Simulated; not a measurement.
CsSnBr$_{3}$:
```yaml
crystal:
  lattice:
    - [5.81925, 0.00000, 0.00000]
    - [0.00000, 5.81925, 0.00000]
    - [0.00000, 0.00000, 5.81925]
  atoms:
    - { symbol: Cs, position: [0.00000, 0.00000, 0.00000] }
    - { symbol: Sn, position: [0.50000, 0.50000, 0.50000] }
    - { symbol: Br, position: [0.00000, 0.50000, 0.50000] }
    - { symbol: Br, position: [0.50000, 0.50000, 0.00000] }
    - { symbol: Br, position: [0.50000, 0.00000, 0.50000] }
```

Relaxed with r²SCAN.

Task: Map the valence electron density (e/Å³), cut off at 0.8 on the plane through (0.000, 0.000, 0.000) spanned by u = [1, 0, 0] and v = [0, 1, 1] in lattice vectors, from plane-wave PAW r²SCAN.

Result: x is the fraction of u, y of v (the angle between them is 90°; rows are the nearest grid lines); atoms in the plane: Cs at (0.00, 0.00), Sn at (0.50, 0.50), Br at (0.00, 0.50).
```
| .#@@@=:              :=@@@#. |
|%@@@@#-.              .-#@@@@%|
|@@@@%+:.              .:+%@@@@|
|%#*=-..                ..-=*#%|
|....                      ....|
|                              |
|                              |
|                              |
|--::..     ..::::..     ..::--|
|@@@#=:....:=#@@@@#=:....:=#@@@|
|@@@@#=::.:=%@@@@@@%=:.::=#@@@@|
|-+@@@#=-:=%@@@@@@@@%=:-=#@@@+-|
|-+@@@#=-:=%@@@@@@@@%=:-=#@@@+-|
|@@@@#=::.:=%@@@@@@%=:.::=#@@@@|
|@@@#=:....:=#@@@@#=:....:=#@@@|
|--::..     ..::::..     ..::--|
|                              |
|                              |
|                              |
|....                      ....|
|%#*=-..                ..-=*#%|
|@@@@%+:.              .:+%@@@@|
|%@@@@#-.              .-#@@@@%|
| .#@@@=:              :=@@@#. |
```
Scale: ten equal steps from 0.000 (start of ' ') to 0.800 (end of '@'), in the order ' .:-=+*#%@'; x runs from 0.000 to 1.00, y from 0.000 (bottom) to 1.00 (top).

The density is the valence pseudo-density with augmentation charge, so density and ELF within about 1 Å of a nucleus are not all-electron values.

Space group Pm-3m (cubic perovskite). The cell was relaxed with r²SCAN under the symmetry of its start; of distortions, only those at the zone centre were tested. Spin–orbit coupling is left out wherever it is not named.

Potentials: the later of the program's two PAW sets.
